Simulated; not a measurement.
LaCl3:
```
LaCl3
1.0
    7.60690     0.00000     0.00000
   -3.80345     6.58776     0.00000
    0.00000     0.00000     4.37775
La Cl
2 6
Direct
  0.66667   0.33333   0.75000
  0.33333   0.66667   0.25000
  0.60810   0.69467   0.75000
  0.39190   0.30533   0.25000
  0.91343   0.60810   0.25000
  0.08657   0.39190   0.75000
  0.30533   0.91343   0.75000
  0.69467   0.08657   0.25000
```

Relaxed with PBE. Special points in fractions of this cell's reciprocal vectors: Γ (0.000, 0.000, 0.000); M (0.500, 0.000, 0.000); K (0.333, 0.333, 0.000); A (0.000, 0.000, 0.500); L (0.500, 0.000, 0.500); H (0.333, 0.333, 0.500).

### Question
List the band energies nearest the valence-band maximum at these points for the unnamed program at the PBE level (PAW).

### Answer
In eV from the valence-band maximum; about four levels below and three above (degenerate sets whole), none deeper than 8.9 eV; points with the same levels are listed once.

```tsv
k	below	above
Γ	-0.43 -0.12 -0.03 -0.03	3.77 3.77 3.77
M	-0.60 -0.55 -0.29 0.00	3.78 3.78 3.79
K	-0.70 -0.70 -0.36 -0.15 -0.15	3.78 3.78 3.78
A	-0.45 -0.45 -0.45 -0.45	3.68 3.68 3.86 3.86 3.86 3.86 3.86 3.86
L	-0.44 -0.44 -0.28 -0.28	3.72 3.72 3.81 3.81
H	-0.42 -0.42 -0.30 -0.30	3.73 3.73 3.81 3.81
```

Space group P6_3/m. The workflow started from a Materials Project entry (that database holds measured and hypothetical structures alike); the Crystallography Open Database copy checked does not list it. Its standing as an ambient phase is unchecked. The cell was relaxed with PBE under the symmetry of its start; whether a distortion lowers the energy is not shown. Scalar-relativistic: spin–orbit coupling is off unless named, which matters more the heavier the elements.

Potentials: the later of the program's two PAW sets.
